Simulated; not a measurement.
The relaxed structure here is a generated cell of MoP: the first start was made by placing the elements on the sites of a structure type, and the end was not matched to a known phase here, so it may be hypothetical.

A relaxed structure of MoP. These are PBEsol (plane waves to 420 eV, PAW, scalar-relativistic) values and carry that method's errors.

```cif
data_Mo4P4
_chemical_formula_sum 'Mo4 P4'
_space_group_name_H-M_alt 'P 1'
_space_group_IT_number 1
_cell_length_a 4.88257
_cell_length_b 4.88257
_cell_length_c 4.91274
_cell_angle_alpha 90.000
_cell_angle_beta 90.000
_cell_angle_gamma 90.000
loop_
_space_group_symop_operation_xyz
  'x, y, z'
loop_
_atom_site_label
_atom_site_type_symbol
_atom_site_fract_x
_atom_site_fract_y
_atom_site_fract_z
_atom_site_occupancy
Mo1 Mo 0.28864 0.71136 0.00000 1
Mo2 Mo 0.78864 0.78864 0.50000 1
Mo3 Mo 0.21136 0.21136 0.50000 1
Mo4 Mo 0.71136 0.28864 0.00000 1
P1 P 0.21469 0.21469 0.00000 1
P2 P 0.71469 0.28531 0.50000 1
P3 P 0.28531 0.71469 0.50000 1
P4 P 0.78531 0.78531 0.00000 1
```

Task: Find the space group and the Wyckoff positions (tolerance 0.01 Å).

Result: Space group P4₂/mnm (No. 136); a = b = 4.8826 Å, c = 4.9127 Å, α = β = γ = 90.00°

| atom | site | symmetry | x | y | z |
|---|---|---|---|---|---|
| Mo | 4g | m.2m | 0.2114 | 0.2114 | 0.5000 |
| P | 4f | m.2m | 0.2147 | 0.2147 | 0.0000 |

Task: Give the shortest distances between elements (the closest pairs, up to four, under 3.6 Å).

Result: Mo–P 2.45 Å; Mo–Mo 2.92 Å; P–P 2.96 Å.

| Quantity | Result |
|---|---|
| Volume per atom | 14.64 Å³ |
| Density | 7.20 g/cm³ |
| Band gap | no gap (metallic) |
| Density of states at the Fermi level | about 0.96 states/eV/atom (0.05 eV Fermi–Dirac broadening, 10×10×10 k-mesh) |

No spin polarisation in the result.

The run could not lower the symmetry of its start; a shaken copy of this end point relaxes with PBEsol to P2₁/m (No. 11), 0.33 eV/atom lower.
